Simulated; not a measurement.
RbCdF$_{3}$:
```
RbCdF3
1.0
    4.41095     0.00000     0.00000
    0.00000     4.41095     0.00000
    0.00000     0.00000     4.41095
Rb Cd F
1 1 3
Direct
  0.00000   0.00000   0.00000
  0.50000   0.50000   0.50000
  0.00000   0.50000   0.50000
  0.50000   0.00000   0.50000
  0.50000   0.50000   0.00000
```

Cartesian axes are those of the cell as given.

Problem. Give the high-frequency dielectric tensor and the Born effective charge tensors of the independent atoms from DFPT, DFT-PBEsol with PAW potentials.

Solution. 
ε∞:
```
2.48  0.00  0.00
0.00  2.48  0.00
0.00  0.00  2.48
```
Z* of atom 1 (Rb), rows: field, columns: displacement, in e:
```
1.24  0.00  0.00
0.00  1.24  0.00
0.00  0.00  1.24
```
Z* of atom 2 (Cd), rows: field, columns: displacement, in e:
```
2.37  0.00  0.00
0.00  2.37  0.00
0.00  0.00  2.37
```
Z* of atom 3 (F), rows: field, columns: displacement, in e:
```
-1.78   0.00   0.00
 0.00  -0.91   0.00
 0.00   0.00  -0.91
```

Static charges for comparison (Bader): Rb1 +0.90, Cd2 +1.42, F3 -0.77 e. Born charges measure polarisation by displacement and can exceed these by far.

Space group Pm-3m (cubic perovskite). The first step of the workflow began from a Materials Project structure, measured or hypothetical; the Crystallography Open Database copy checked does not list it. Its standing as an ambient phase is unchecked. Symmetry was held in the PBEsol relaxation; its stability against distortions is not shown here. Spin–orbit coupling is left out wherever it is not named.

Potentials: the later of the program's two PAW sets.
